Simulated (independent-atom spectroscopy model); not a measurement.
## X-ray reflectivity of CaF₂ / TiSi₂ / Si₃N₄ / Al₂O₃

Model calculation of the specular X-ray reflectivity by Parratt recursion with Névot-Croce roughness and Henke factors; no beam divergence or background; θ is the grazing angle of incidence, not 2θ. Photon energy 8047.8 eV; layers from the top.

```tsv
layer	density (g/cm³)	thickness (nm)	roughness of its top (nm)
CaF₂	2.71	2.73	0.67
TiSi₂	3.83	14.8	0.63
Si₃N₄	2.9	15.7	0.13
Al₂O₃	3.95	substrate	0.25
```

```tsv
θ (°)	log₁₀ R
0.08	-0.01
0.11	-0.02
0.14	-0.02
0.17	-0.03
0.2	-0.04
0.23	-0.06
0.26	-0.14
0.29	-0.21
0.32	-0.83
0.35	-1.50
0.38	-1.52
0.41	-2.18
0.44	-2.12
0.47	-1.81
0.5	-1.98
0.53	-2.61
0.56	-3.31
0.59	-2.92
0.62	-3.15
0.65	-3.81
0.68	-3.15
0.71	-2.92
0.74	-3.11
0.77	-3.84
0.8	-4.71
0.83	-3.86
0.86	-4.00
0.89	-4.55
0.92	-3.92
0.95	-3.66
0.98	-3.81
1.01	-4.55
1.04	-4.71
1.07	-4.06
1.1	-4.04
1.13	-4.40
1.16	-4.48
1.19	-4.13
1.22	-4.11
1.25	-4.54
1.28	-6.39
1.31	-4.58
1.34	-4.26
1.37	-4.35
1.4	-4.74
1.43	-4.81
1.46	-4.55
1.49	-4.60
1.52	-5.16
1.55	-5.97
1.58	-4.85
1.61	-4.62
1.64	-4.76
1.67	-5.23
1.7	-5.41
1.73	-5.11
1.76	-5.16
1.79	-5.67
1.82	-5.79
1.85	-5.20
```

The reflectivity stays below one half from 0.32° on. Away from its ends the grid shows 12 minima deeper than 0.02 in log₁₀ R, and log₁₀ R is -5.2 at 1.85°.
